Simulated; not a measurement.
The relaxed structure here is a generated cell of HfGe: the first start was made by placing the elements on the sites of a structure type, and the end was not matched to a known phase here, so it may be hypothetical.

A relaxed structure of HfGe. Space group P6₃/mmc (No. 194), AFLOW prototype AB_hP8_194_ad_f (B_i, as in TiAs). Computed with r2SCAN (plane waves to 500 eV, PAW, scalar-relativistic).

```cif
data_Ge4Hf4
_chemical_formula_sum 'Hf4 Ge4'
_space_group_name_H-M_alt 'P 1'
_space_group_IT_number 1
_cell_length_a 3.79805
_cell_length_b 3.79805
_cell_length_c 12.98171
_cell_angle_alpha 90.000
_cell_angle_beta 90.000
_cell_angle_gamma 120.000
loop_
_space_group_symop_operation_xyz
  'x, y, z'
loop_
_atom_site_label
_atom_site_type_symbol
_atom_site_fract_x
_atom_site_fract_y
_atom_site_fract_z
_atom_site_occupancy
Hf1 Hf 0.33333 0.66667 0.12114 1
Hf2 Hf 0.66667 0.33333 0.62114 1
Hf3 Hf 0.66667 0.33333 0.87886 1
Hf4 Hf 0.33333 0.66667 0.37886 1
Ge1 Ge 0.00000 0.00000 0.00000 1
Ge2 Ge 0.00000 0.00000 0.50000 1
Ge3 Ge 0.33333 0.66667 0.75000 1
Ge4 Ge 0.66667 0.33333 0.25000 1
```

For HfGe, the volume per atom is 20.27 Å³. The band gap comes out as no gap (metallic). The density of states at the Fermi level is about 0.21 states/eV/atom (0.05 eV Fermi–Dirac broadening, 14×14×4 k-mesh), the shortest distances is Ge–Hf 2.70 Å; Hf–Hf 3.35 Å and the k-mesh is 14×14×4.

Band energies at high-symmetry points (eV from the Fermi level; labels of this space group; no spin-orbit coupling), from −5 eV up to 3.9 eV:

| point | energies |
|---|---|
| Γ | -3.13 -2.51 -1.97 -1.97 -1.20 -1.20 -0.77 -0.77 -0.33 0.95 0.95 0.96 0.96 1.94 1.94 2.04 2.08 2.08 2.11 2.71 2.71 2.88 3.16 3.16 |
| M | -4.81 -4.01 -3.15 -2.63 -2.60 -2.09 -1.56 -1.39 -1.27 -1.19 -1.03 0.21 0.33 1.21 2.72 2.92 3.39 3.59 3.61 3.62 3.67 3.81 |
| K | -4.32 -4.32 -3.63 -3.63 -3.46 -3.35 -2.24 -2.11 -2.11 -2.02 -2.02 -1.97 1.16 2.00 2.00 2.30 2.53 2.53 2.93 2.93 2.95 |
| A | -4.70 -4.70 -1.73 -1.73 -1.73 -1.73 -1.07 -1.07 0.15 0.15 0.15 0.15 1.19 1.19 1.19 1.19 1.98 1.98 2.73 2.73 2.73 2.73 3.51 3.51 |
| L | -3.46 -3.46 -2.62 -2.62 -1.87 -1.87 -1.60 -1.60 -0.50 -0.50 -0.28 -0.28 2.11 2.11 3.39 3.39 3.49 3.49 3.73 3.73 |
| H | -4.33 -4.33 -3.58 -3.58 -3.41 -3.41 -2.40 -2.40 -2.11 -2.11 -1.73 -1.73 1.58 1.58 1.99 1.99 2.20 2.20 3.41 3.41 3.80 3.80 |

No spin polarisation in the result.

The run could not lose the symmetry of its start: the end is stationary, and may be a saddle point rather than a minimum.
